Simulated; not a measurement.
The relaxed structure here is a generated cell of CoSi2: the first start was made by a random draw of sites in a space group, and the end was not matched to a known phase here, so it may be hypothetical. Known forms of CoSi2 include space group No. 225.

One stationary structure of CoSi2. Computed with r2SCAN (plane waves to 500 eV, PAW, scalar-relativistic).

```
CELL_PARAMETERS angstrom
      4.82035     0.00000     0.00000
      0.00000     2.54486     0.00000
      0.00000     0.00000     7.59510
ATOMIC_POSITIONS crystal
  Co 0.00000 0.00000 0.00000
  Co 0.50000 0.00000 0.00000
  Si 0.75000 0.50000 0.79443
  Si 0.25000 0.50000 0.20557
  Si 0.00000 0.50000 0.50000
  Si 0.50000 0.50000 0.50000
```

Q: Find the space group and the Wyckoff positions (tolerance 0.01 Å).

A: Space group Pmma (No. 51); a = 4.8204 Å, b = 2.5449 Å, c = 7.5951 Å, α = β = γ = 90.00°

| atom | site | symmetry | x | y | z |
|---|---|---|---|---|---|
| Co | 2a | .2/m. | 0.0000 | 0.0000 | 0.0000 |
| Si | 2f | mm2 | 0.2500 | 0.5000 | 0.2056 |
| Si | 2d | .2/m. | 0.5000 | 0.5000 | 0.5000 |

Q: Give the shortest distances between elements (the closest pairs, up to four, under 3.6 Å).

A: Co–Si 2.35 Å; Co–Co 2.41 Å; Si–Si 2.41 Å.

- Volume per atom: 15.53 Å³
- Band gap: zero (metallic)
- Density of states at the Fermi level: about 0.43 states/eV/atom (0.05 eV Fermi–Dirac broadening, 10×18×6 k-mesh)
- Magnetic moment: net 0.51 μB/atom, ferromagnetic

Spin state reached: ferromagnetic (net 0.51 μB/atom), from parallel starting moments; other spin orders were not run from this start. r2SCAN tends to overstate moments in metals.

The run could not lose the symmetry of its start, so the end can be a saddle point.
